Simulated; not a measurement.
AgI:
```yaml
crystal:
  lattice:
    - [4.48568, 0.00000, 0.00000]
    - [-2.24284, 3.88471, 0.00000]
    - [0.00000, 0.00000, 7.33908]
  atoms:
    - { symbol: Ag, position: [0.33333, 0.66667, 0.00262] }
    - { symbol: Ag, position: [0.66667, 0.33333, 0.50262] }
    - { symbol: I, position: [0.33333, 0.66667, 0.37728] }
    - { symbol: I, position: [0.66667, 0.33333, 0.87728] }
```

Tensor components refer to the Cartesian frame of this cell.

Question: Give the high-frequency dielectric tensor and the Born effective charge tensors of the independent atoms from DFPT, DFT-LDA with PAW potentials.

Answer: 
ε∞:
```
5.77  0.00  0.00
0.00  5.77  0.00
0.00  0.00  5.85
```
Z* of atom 1 (Ag), rows: field, columns: displacement, in e:
```
1.12  0.00  0.00
0.00  1.12  0.00
0.00  0.00  1.17
```
Z* of atom 3 (I), rows: field, columns: displacement, in e:
```
-1.12   0.00   0.00
 0.00  -1.12   0.00
 0.00   0.00  -1.17
```

Space group P6_3mc (wurtzite). Symmetry was held in the LDA relaxation; phonons on a q-mesh show no instability. No spin polarisation was allowed. Spin–orbit coupling is left out wherever it is not named.

Potentials: the earlier of the program's two PAW sets. The files were generated under PBE; for other functionals the program regenerates the frozen cores, and for LDA and PBEsol the local potential too.
